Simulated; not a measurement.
c-C4F8 on a (110) slab of InAs (F-43m (No. 216)), 3 planes, outer planes InAs (top) and InAs (bottom), its top face bare, its bottom face closed with H, 1 a cell of 105.7 Å², relaxed and still whole (its atoms last):

```yaml
crystal:
  lattice:
    - [8.64386, 0.00000, 0.00000]
    - [0.00000, 12.22426, 0.00000]
    - [0.00000, 0.00000, 27.17830]
  atoms:
    - { symbol: In, position: [0.25000, 0.75000, 0.34693] }
    - { symbol: In, position: [0.25000, 0.25000, 0.34693] }
    - { symbol: In, position: [0.75000, 0.75000, 0.34693] }
    - { symbol: In, position: [0.75000, 0.25000, 0.34693] }
    - { symbol: As, position: [0.50000, 0.12500, 0.34693] }
    - { symbol: As, position: [0.50000, 0.62500, 0.34693] }
    - { symbol: As, position: [0.00000, 0.12500, 0.34693] }
    - { symbol: As, position: [0.00000, 0.62500, 0.34693] }
    - { symbol: In, position: [0.50026, 0.49560, 0.42695] }
    - { symbol: In, position: [0.50005, 0.99561, 0.42685] }
    - { symbol: In, position: [0.00018, 0.49413, 0.42624] }
    - { symbol: In, position: [0.00014, 0.99524, 0.42679] }
    - { symbol: As, position: [0.74983, 0.86895, 0.42774] }
    - { symbol: As, position: [0.74971, 0.36844, 0.42781] }
    - { symbol: As, position: [0.25033, 0.86890, 0.42774] }
    - { symbol: As, position: [0.25067, 0.36849, 0.42780] }
    - { symbol: In, position: [0.75009, 0.20414, 0.48925] }
    - { symbol: In, position: [0.74953, 0.70452, 0.48906] }
    - { symbol: In, position: [0.25002, 0.20410, 0.48920] }
    - { symbol: In, position: [0.25026, 0.70446, 0.48905] }
    - { symbol: As, position: [0.99985, 0.59578, 0.51323] }
    - { symbol: As, position: [0.00004, 0.09569, 0.51443] }
    - { symbol: As, position: [0.49993, 0.59613, 0.51465] }
    - { symbol: As, position: [0.50008, 0.09587, 0.51453] }
    - { symbol: H, position: [0.24997, 0.83489, 0.29517] }
    - { symbol: H, position: [0.24980, 0.33518, 0.29526] }
    - { symbol: H, position: [0.75018, 0.83500, 0.29520] }
    - { symbol: H, position: [0.75021, 0.33521, 0.29527] }
    - { symbol: H, position: [0.50007, 0.05275, 0.30146] }
    - { symbol: H, position: [0.50010, 0.55279, 0.30145] }
    - { symbol: H, position: [0.00005, 0.05316, 0.30133] }
    - { symbol: H, position: [0.00002, 0.55415, 0.30102] }
    - { symbol: F, position: [0.23089, 0.53329, 0.72836] }
    - { symbol: C, position: [0.16904, 0.62247, 0.70705] }
    - { symbol: F, position: [0.24695, 0.71249, 0.72109] }
    - { symbol: C, position: [0.98725, 0.63195, 0.71339] }
    - { symbol: F, position: [0.92381, 0.54906, 0.73896] }
    - { symbol: F, position: [0.93988, 0.72831, 0.73195] }
    - { symbol: C, position: [0.96608, 0.62155, 0.65561] }
    - { symbol: F, position: [0.90458, 0.71133, 0.63457] }
    - { symbol: F, position: [0.88736, 0.53198, 0.64166] }
    - { symbol: C, position: [0.14810, 0.61181, 0.64926] }
    - { symbol: F, position: [0.19581, 0.51548, 0.63093] }
    - { symbol: F, position: [0.21225, 0.69486, 0.62380] }
```

Computed with DFT PBE+D3(BJ), scalar-relativistic, plane waves, PAW. Cutoff 420 eV; k points 2×2×1 on the computed 44-atom cell (Γ-centred); Gaussian smearing, width 0.10 eV; no spin polarisation. The cell repeats along c with a dipole correction in the vacuum.

It binds with 0.18 eV a molecule against the clean slab and the free molecule (no zero-point or thermal terms); its shortest contact is F–In 3.68 Å. Take first-order desorption with no barrier to adsorption, no reaction on the face and an assumed prefactor of 10^13 s⁻¹.

Problem. How long does a molecule stay at 573 K?

Solution. τ = ν⁻¹·exp(E/k_BT) with k_BT = 0.0494 eV: E/k_BT = 3.6, so τ ≈ 4×10^-12 s. At about one hit a site a second (10⁻⁶ mbar) the coverage is near τ × 1 s⁻¹, so a layer needs more than atmospheric pressure.

Problem. Where does its peak lie in a desorption experiment heated at 1 K/s?

Solution. The peak obeys E/(k_B·T_p²) = (ν/β)·exp(−E/k_BT_p). Solving gives T_p ≈ 68 K (E/k_BT_p = 30.7). An error of 0.1 eV in E moves it by about 38 K, and larger molecules have larger prefactors, which lowers it.

Problem. Is this physisorption or chemisorption?

Solution. The tightest contact, F–In 3.68 Å, is 1.85 times the sum of covalent radii, and deformation and lateral interaction add up to 0.00 eV; under 0.01 e cross the plane between them. This is physisorption.

Wall times, where recorded: PBE+D3(BJ) cell relaxation (2 atoms), 4.5 s on 8 threads; PBE+D3(BJ) single point (3 runs, 12 to 44 atoms), 4.4 to 25 s each on 8 threads; PBE+D3(BJ) relaxation (4 runs, 12 to 44 atoms), 23 s to 4.5 min each on 4 to 8 threads. They ran on Arm Neoverse V2 or Intel Xeon 6975P-C (Granite Rapids). Launch command of the longest: `dft run input.yaml --threads 8 --pin off --max-ram 20480MiB --backend cpu --events-out ev --progress --plain --runs-dir out`. Each time covers all that its run computed. The hosts were shared, and the program was a development build.
